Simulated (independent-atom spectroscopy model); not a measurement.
X-ray reflectivity of Pd / NbN / WO₃ / SrTiO₃

Model calculation of the specular X-ray reflectivity by Parratt recursion with Névot-Croce roughness and Henke factors; no beam divergence or background; θ is the grazing angle of incidence, not 2θ. Photon energy 8047.8 eV; layers from the top.

```tsv
layer	density (g/cm³)	thickness (nm)	roughness of its top (nm)
Pd	10.99	5.85	0.95
NbN	8.31	15.9	0.13
WO₃	6.15	1.96	0.65
SrTiO₃	5.12	substrate	0.65
```

(θ (°), log₁₀ R): (0.090, -0.02), (0.130, -0.02), (0.170, -0.03), (0.210, -0.04), (0.250, -0.06), (0.290, -0.07), (0.330, -0.09), (0.370, -0.14), (0.410, -0.30), (0.450, -0.70), (0.490, -0.69), (0.530, -0.95), (0.570, -1.34), (0.610, -1.40), (0.650, -1.48), (0.690, -1.82), (0.730, -2.36), (0.770, -2.50), (0.810, -2.49), (0.850, -2.81), (0.890, -3.72), (0.930, -3.47), (0.970, -3.08), (1.010, -3.14), (1.050, -3.46), (1.090, -3.54), (1.130, -3.29), (1.170, -3.20), (1.210, -3.33), (1.250, -3.63), (1.290, -3.95), (1.330, -3.95), (1.370, -3.89), (1.410, -4.01), (1.450, -4.33), (1.490, -4.90), (1.530, -5.84), (1.570, -6.81), (1.610, -5.71), (1.650, -5.08)

The reflectivity stays below one half from 0.45° on. Away from its ends the grid shows 4 minima deeper than 0.02 in log₁₀ R, and log₁₀ R is -5.1 at 1.65°.
